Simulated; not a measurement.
## Calculated ¹¹⁹Sn Mössbauer parameters for CdS with Sn replacing Cd

Cell: a supercell of CdS (wurtzite type, P6_3mc) built from a structure deposited in the COD, with the ions relaxed around the defect (PBE).

Space group P3m1 (No. 156); a = 8.3000, c = 13.4740 Å, γ = 120.00°.

```
site  Wyckoff  site symmetry       x       y       z
  Sn       1a            3m.  0.0000  0.0000  0.0132
 Cd2       1a            3m.  0.0000  0.0000  0.4894
 Cd3       3d            .m.  0.0040  0.5020  0.9969
 Cd4       3d            .m.  0.9946  0.4973  0.5010
 Cd9       3d            .m.  0.1717  0.8283  0.2548
Cd10       3d            .m.  0.1661  0.8339  0.7415
Cd15       1c            3m.  0.6667  0.3333  0.2452
Cd16       1c            3m.  0.6667  0.3333  0.7541
 S17       1a            3m.  0.0000  0.0000  0.2223
 S18       1a            3m.  0.0000  0.0000  0.6806
 S19       3d            .m.  0.0018  0.5009  0.1855
 S20       3d            .m.  0.9953  0.4976  0.6881
 S25       3d            .m.  0.1700  0.8300  0.4424
 S26       3d            .m.  0.1704  0.8296  0.9297
 S31       1c            3m.  0.6667  0.3333  0.4336
 S32       1c            3m.  0.6667  0.3333  0.9416
```

One atom of each set is listed.

The numbers come from a DFT calculation (PBE, plane waves and PAW, scalar-relativistic, 420 eV cutoff, Γ-centred 3×3×2 k-points, Fermi–Dirac smearing 0.01 eV).

Isomer shifts (against SnO₂) follow from the electron density at the nucleus, δ = α(ρ − ρ₀), with α = 0.099 mm s⁻¹ a₀³ and ρ₀ = 183191.44 a₀⁻³ from a line fitted to 8 measured compounds at this level of theory (rms miss 0.12 mm/s). ΔE_Q = ½eQV_zz(1 + η²/3)^½ with Q = -0.132 b for the 23.9 keV state.

(1) Where do the absorption lines lie?

Answers

(1) Sn (1 atom a cell): δ = 3.88, |ΔE_Q| = 0.21 mm/s, a doublet too narrow to resolve, seen as one line at 3.88 mm/s.

The defect repeats with the cell of 32 atoms, so it feels its images: sites between two images don't show the values beside a lone defect, and zeros or small values of η there can come from the images' arrangement. The relaxation keeps the site symmetry 3m of the start, so the impurity can move only along its axis; a start off the site could end lower. Without spin–orbit coupling (the program notes it for Sn) the gradients can shift by some per cent, and by up to a factor of two, as the program warns. Shifts outside the range of the fitted compounds (-0.5 to 3.2 mm/s for Sn) are extrapolations.

Timing: a run of the calculation behind this (32 atoms in its input) took 8.2 min (wall time) on 4 threads of Arm Neoverse N1, with a peak memory of 4.5 GiB. Launch command: `dft run input.yaml --threads 4 --pin off --max-ram 8192MiB --backend cpu --events-out ev --progress --plain --runs-dir out`. The host was shared, and the program was a development build.
